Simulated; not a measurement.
A starting guess for HgO:

```yaml
crystal:
  lattice:
    - [0.00000, 2.47061, 2.47061]
    - [2.47061, 0.00000, 2.47061]
    - [2.47061, 2.47061, 0.00000]
  atoms:
    - { symbol: O, position: [0.75000, 0.75000, 0.75000] }
    - { symbol: Hg, position: [0.00000, 0.00000, 0.00000] }
```

**Question.** What pressure does PBE in a plane-wave PAW code find here?

**Answer.** 27.4 GPa.

**Question.** Cell and atoms are relaxed under the start's symmetry. What changes?

**Answer.** The volume grows by 22.9 % and the energy changes by -242 meV/atom; space group F-43m. Structure at the end of this first relaxation, on a coarse k-mesh:
```yaml
crystal:
  lattice:
    - [0.00000, 2.64635, 2.64635]
    - [2.64635, 0.00000, 2.64635]
    - [2.64635, 2.64635, 0.00000]
  atoms:
    - { symbol: O, position: [0.75000, 0.75000, 0.75000] }
    - { symbol: Hg, position: [0.00000, 0.00000, 0.00000] }
```

The cell is a constructed one: a structure type filled with these elements; neither database checked (COD, Materials Project) lists it. COD files the formula under space group No. 44, 62, so this cell is another polymorph or a model. Its standing as an ambient phase is unchecked. The PBE relaxation kept the symmetry of its start; its stability against distortions is not shown here. Scalar-relativistic: spin–orbit coupling is off unless named, which matters more the heavier the elements.

Potentials: the later of the program's two PAW sets.
